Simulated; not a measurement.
Input:

Input:
```yaml
crystal:
  lattice:
    - [2.6671023327, 0.0, 0.0]
    - [-1.3335511664, 2.3097783746, 0.0]
    - [0.0, 0.0, 26.0]
  periodic: [true, true, false]
  atoms:
    - { symbol: Ga, position: [0.0, 0.0, 0.5] }
kpoints:
  mp_grid: { grid: [30, 30, 1] }
hamiltonian:
  xc: r2scan
  dispersion: d4
  pseudopotentials: { kind: paw }
scf:
  occupations: { method: gaussian, width: 0.1 }
checkpoint: { read: metal.run }
output: { write_density: true, elf: true, volumetric_format: npy }
```

Output (shortened):

```
Pseudopotential: Ga, paw, valence charge 13
Functional definition: r2SCAN
Crystal: 1 atoms, lattice volume = 160.171 Å³
Basis set: ecut = 500 eV, 4031 PW (Γ), exchange–correlation on 80×80×768 points (64 copies of the dense FFT grid, shifted against one another)
Bands: 15, of which v1, the nominal top of the filled ones, is band 7 counted from 1 (6 counted from 0)
Symmetry: 24 space group operations
Space group: P6/mmm (ITA 191), of the structure as read, at distance tolerance 5.4e-5 Å
k-points: 91 of 900
Stability of the state it starts from, as read at its close in the unpolarized treatment …
iter 1 solved again at ethr=9.15e-7 eV; its pass at ethr=3.10e-3 eV (dr2=1.19e-4 eV) is discarded
SCF iter   1: F=—  HF=-3789.752241 eV  |F-HF|=—  |Δ(HF+E_count)|=         —  Δρ=3.23e-7  dr2=1.43e-10  dr2_τ=2.11e-11  ethr=9.15e-7  ⟨swp⟩=4.7  Hψ=13881  notcnv=0
preconditioner: auto → LDOS
SCF iter   2: F=—  HF=-3789.752250 eV  |F-HF|=—  |Δ(HF+E_count)|=   8.82e-6  Δρ=2.84e-7  dr2=7.90e-11  dr2_τ=2.29e-11  ethr=1.10e-12  ⟨swp⟩=12.8  Hψ=9346  notcnv=0
SCF iter   3: F=-3789.752250 eV  HF=-3789.752250 eV  |F-HF|=2.09e-11  |Δ(HF+E_count)|=  7.41e-11  Δρ=2.21e-7  dr2=5.20e-11  dr2_τ=5.74e-12  ethr=1.00e-12  ⟨swp⟩=2.2  Hψ=5177  notcnv=0
SCF 1 converged in 3 iterations: F = -3789.752250 eV  dr2 = 5.20e-11
SCF converged after 3 iterations
Stability not checked: this state was not tested for a lower state beside it, because too few of the mixer's solves of this state at the end of the SCF gave a …
Free energy (F): -3789.752250 eV
Harris-Foulkes:  -3789.752250 eV  (|F-HF|=2.09e-11)
Internal energy: -3789.749236 eV  (E = F + TS)
E sigma→0 (E₀):  -3789.750743 eV
Entropy (-TS):   -0.003013 eV (-3.013 meV/atom)
Fermi energy:    -4.444898 eV
--- Per-component energies (eV) ---
  E_band       = -226.410176
  E_kinetic    = 113.991463
  E_local      = -16528.587597  (includes V_loc(G=0)·N_el)
  E_nonlocal   = 424.035335
  E_hartree    = 8119.228420
  E_xc         = -61.994762
  E_vxc        = -59.380361  (∫ρ·V_xc dr)
  E_paw        = -2000.114084  (= ΣΔE_a)
  E_vpaw       = -418.417804  (= ΣTr[D̂ρ^β])
  E_aug_tail   = -0.000039  (compensation charges beyond the density's cutoff)
  E_vtau       = 3.491305  (kinetic-family band-sum trace: ∫τ·v_τ [+ j·A + Jᵃ·Aᵃ] dr)
  E_ewald      = 6144.399317
  E_disp       = -0.054221  (pairwise vdW)
  E_core_change = -0.653070  (= ΣΔE_core)
  E_smearing   = -0.003013  (= −TS)
  E_closure    = 0.000000  (closes the sum)
  Σ components = -3789.752250   (vs F -3789.752250, Δ=0.00e0)
  [band-id]    e_kinetic+e_local+e_nonlocal+2·e_hartree+e_vxc+e_vpaw+e_augmentation_tail+e_vtau = -226.410857   (vs E_band -226.410176, Δ=-6.81e-4)
--- Band table (eV; the first three rows and the last of 91) ---
  k-point 0: bands = ["-20.2700", "-20.0410", "-20.0410", "-19.7810", "-19.7810", "-14.8803", "-6.7074", "-0.9735", "-0.0317", "0.4603", "0.8444", "1.6496", "2.3314", "3.4075", "4.3572"]
  k-point 1: bands = ["-20.2649", "-20.0429", "-20.0363", "-19.7848", "-19.7817", "-14.8493", "-6.6711", "-0.9422", "-0.0001", "0.4916", "0.8759", "1.6807", "2.3630", "3.4384", "4.3889"]
  k-point 2: bands = ["-20.2505", "-20.0479", "-20.0222", "-19.7959", "-19.7838", "-14.7560", "-6.5623", "-0.8482", "0.0947", "0.5855", "0.9705", "1.7742", "2.4579", "3.5312", "4.4839"]
  k-point 90: bands = ["-19.9937", "-19.9937", "-19.9257", "-19.9257", "-19.8387", "-4.7094", "-4.6573", "-4.6573", "1.5330", "4.9904", "4.9904", "8.5513", "8.5513", "8.6795", "9.3541"]
  the weakly bound empty levels are not read free of the cell's end (no_gap_told)
```

Cost: very roughly 19 core-seconds on shared cores.

The layer was typed in or built on a layer type; whether it exists free-standing was not checked. It is flat by the symmetry kept. Symmetry was held in the r²SCAN+D4 relaxation; whether a distortion lowers the energy is not shown. The pairwise dispersion correction was not fitted to metals. Scalar-relativistic: spin–orbit coupling is off unless named, which matters more the heavier the elements.

Potentials: the later of the program's two PAW sets.

The program is a plane-wave DFT code.
